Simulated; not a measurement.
Here is the system:

LaSe (rock salt, space group No. 225), a = 6.105 Å, b = 6.105 Å, c = 6.105 Å, α = 90.00°, β = 90.00°, γ = 90.00°; the cell used has 2 atoms.

This is the PBE-relaxed structure.

Task: All from plane-wave PAW PBE, unless another level is named. Give the electronic character.

Result: metallic (no gap).

Task: Next, the formation energy from the elements (no fitted shifts)?

Result: -1.99 eV/atom.

Task: Predict the density of states at the Fermi level.

Result: 0.74 states/eV per atom (mean over ±0.08 eV).

Space group Fm-3m (rock salt). The workflow started from a Materials Project entry (that database holds measured and hypothetical structures alike); the Crystallography Open Database files this formula in space group No. 225, but the cells were not matched. Whether it is the stable phase at ambient conditions was not checked. Symmetry was held in the PBE relaxation; whether a distortion lowers the energy is not shown. With an odd number of electrons in the cell and no spin polarisation, the count alone makes it a metal. The references are the lowest solids computed at this level, not always the standard phases. Scalar-relativistic: spin–orbit coupling is off unless named, which matters more the heavier the elements.

Potentials: the earlier of the program's two PAW sets.
